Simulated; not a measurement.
Te:
```
Te
1.0
    4.20040     0.00000     0.00000
    0.00000     5.56418     0.00000
    0.00000     0.00000    30.00000
Te
3
Cartesian
  0.00000   0.00000  15.00000
  2.10020   1.90032  16.04817
  2.10020   3.66386  13.95183
```
The layer is periodic in x and y and isolated along z.

Relaxed with r²SCAN+D4. Independent particles, no excitons; A = (ω/c) L ε₂ for a thin sheet at normal incidence, 0.1 eV broadening. This is the first-order formula, which overstates strong peaks of a free-standing sheet. The k-mesh is 8×6×1, which is coarse for optics: convergence was not tested, and sharp peaks and dips may change on a denser mesh.

**Question.** Tabulate the absorbance from DFT-r²SCAN+D4 with PAW potentials.

**Answer.** 

```tsv
E (eV)	A xx (%)	A yy (%)
0.2	0.0	0.0
0.4	0.0	0.0
0.6	0.0	0.0
0.8	0.0	0.0
1.0	0.0	0.0
1.2	0.0	0.0
1.4	0.0	0.0
1.6	4.0	2.6
1.8	38.5	12.7
2.0	27.2	15.0
2.2	19.6	16.8
2.4	14.7	13.9
2.6	18.0	21.5
2.8	14.6	36.7
3.0	13.0	17.3
3.2	11.7	16.0
3.4	11.8	10.3
3.6	7.4	7.1
3.8	7.1	5.7
4.0	6.1	5.3
4.2	4.1	4.2
4.4	4.1	4.0
4.6	4.4	6.9
4.8	3.8	7.6
5.0	3.5	7.9
5.2	2.7	7.6
5.4	2.4	5.7
5.6	2.1	1.1
5.8	2.6	7.3
6.0	2.6	7.3
6.2	2.2	8.1
6.4	1.8	4.5
6.6	2.1	2.3
6.8	3.5	3.7
7.0	7.8	5.7
7.2	5.8	5.6
7.4	5.5	6.5
7.6	7.1	9.0
7.8	8.0	8.9
8.0	7.5	8.0
```

Space group P2/m (β-tellurene-type). The layer was typed in or built on a layer type; whether it exists free-standing was not checked. The r²SCAN+D4 relaxation kept the symmetry of its start; its stability against distortions is not shown here. Spin–orbit coupling is left out wherever it is not named.

Potentials: the later of the program's two PAW sets.
